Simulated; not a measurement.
Ir (simple cubic, space group No. 221) at seven volumes, plane-wave PAW PBE, scaled uniformly. One row is withheld.

```tsv
V (Å³/atom)	P (GPa)
15.462	29.36
15.971	17.78
16.481	8.10
16.991	0.00
17.500	?
18.010	-12.37
18.520	-17.03
```

Q: Fit the shown pressures and predict the withheld one.

A: Third-order Birch–Murnaghan: P = (3/2)B₀(x^(7/2) − x^(5/2))[1 + (3/4)(B′ − 4)(x − 1)] with x = (V₀/V)^(2/3). Least squares on the six rows gives V₀ = 16.992 Å³/atom, B₀ = 245.5 GPa, B′ = 5.02. At V = 17.500, x = 0.9806 and P = -6.72 GPa. The run itself gave -6.75 GPa.

Space group Pm-3m (simple cubic). A made-up cell: these elements were put on the sites of a structure type; neither database checked (COD, Materials Project) lists it. It is not the phase usual at ambient conditions (space group No. 225). The PBE relaxation kept the symmetry of its start; whether a distortion lowers the energy is not shown. The run is not spin-polarised. Scalar-relativistic: spin–orbit coupling is off unless named, which matters more the heavier the elements.

Potentials: the earlier of the program's two PAW sets.
